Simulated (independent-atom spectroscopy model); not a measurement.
**Photoelectron survey of AlNi₂**

Material: AlNi₂, density 7.147 g/cm³ (from a DFT-relaxed cell). Simulated without chemical shifts from Dirac-Slater cross sections, dipole angular factors and TPP-2M paths; analyser transmission is flat. The TPP-2M gap parameter is set to 0, which shortens the paths if the solid is an insulator. Listed are full shells bound by more than 14 eV, with kinetic energy above 150 eV and area above 1 % of the strongest (a doublet is listed only if both partners pass the cuts on binding and kinetic energy, and then whole if its stronger partner passes 1 %); Auger lines and the 2s levels of N, O and F are left out, and shallow levels are bands in real solids.

Conditions: photon energy 1486.7 eV, 54.7° between source and analyser.

```csv
binding energy (eV),assignment,relative intensity
66.2,Ni 3p3/2,18.6
68.0,Ni 3p1/2,9.6
72.6,Al 2p,3.4
110.8,Ni 3s,11.2
117.8,Al 2s,4.7
852.7,Ni 2p3/2,100.0
870.0,Ni 2p1/2,50.7
1008.6,Ni 2s,30.4
```

Q: How do the shares of the listed intensity compare with the atomic fractions?

A: Ni: 96.4 % of the intensity, 66.7 % of the atoms; Al: 3.6 % of the intensity, 33.3 % of the atoms. Subshell cross sections and mean free paths differ from peak to peak.
